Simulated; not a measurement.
# CdTe structure problem

```yaml
crystal:
  lattice:
    - [3.78574, 0.00000, 0.00000]
    - [0.00000, 3.78574, 0.00000]
    - [0.00000, 0.00000, 3.78574]
  atoms:
    - { symbol: Cd, position: [0.00000, 0.00000, 0.00000] }
    - { symbol: Te, position: [0.50000, 0.50000, 0.50000] }
```

Problem. Give the reciprocal lattice vectors (with 2π) and the volume of the Brillouin zone.

Solution. rows in 1/Å:
```
1.6597  0.0000  0.0000
0.0000  1.6597  0.0000
0.0000  0.0000  1.6597
```

Zone volume 4.572 Å⁻³.

Problem. Reduce the Γ-centred 6×6×6 Monkhorst–Pack mesh by symmetry and time reversal: how many points are left?

Solution. 20 of 216.

The structure was relaxed: PBE, not spin-polarised, no dispersion term. This is a model phase: the elements were set into a structure type, and it need not exist. (spglib and pymatgen; tolerance 0.01 Å.)
